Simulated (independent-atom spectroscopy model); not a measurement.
Calculated for a thin film: kinematic factor at the mean atomic weight, Rutherford cross section in the laboratory frame with L'Ecuyer screening, area = atoms × cross section. Energy loss, isotope splitting and nuclear resonances are left out, resolution is ideal, and atoms about as light as the ion give no peak. Conditions: 2 MeV ⁴He ions, scattering angle 170°.

Task: Which composition gives this spectrum?

```csv
energy (keV),relative intensity
427,0.10
1791,19.8
1844,100.0
```

In this model the signal per atom, relative to the largest, is 0.00313 for the peak at 427, 0.594 for the peak at 1791, 1.00 for the peak at 1844.

A. NdBPt₄
B. NdBPt₂
C. Nd₂B₃Pt₃
D. NdBPt₃

Result: D. Assignments: 427 B, 1791 Nd, 1844 Pt. Intensity over signal per atom gives B 0.10/0.00313 ≈ 33, Nd 19.8/0.594 ≈ 33, Pt 100.0/1.00 ≈ 100, in the ratio 1 : 1 : 3.
